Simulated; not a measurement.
SiB2Mo5 in space group I4/mcm (No. 140; Si on 4a, B on 8h, Mo on 4c, Mo on 16l) under volume change, r²SCAN (plane waves, PAW), shape and atoms relaxed at each volume.

```tsv
V (Å³/atom)	E − E(relaxed) (meV/atom)	P (GPa)
11.439	106.7	32.88
11.816	44.7	20.11
12.193	10.6	9.23
12.570	0.0	-0.01
12.947	9.5	-7.83
13.324	35.8	-14.40
13.701	76.4	-19.89
```

**Question.** What does a third-order Birch–Murnaghan fit give for V₀, B₀ and B′?

**Answer.** V₀ = 12.57 Å³/atom, B₀ = 281 GPa, B′ = 4.5.

The workflow started from a Materials Project entry (that database holds measured and hypothetical structures alike); the Crystallography Open Database files this formula in space group No. 140, but the cells were not matched. Whether it is the stable phase at ambient conditions was not checked. Symmetry was held in the r²SCAN relaxation; its stability against distortions is not shown here. No spin polarisation was allowed.

Potentials: the later of the program's two PAW sets.
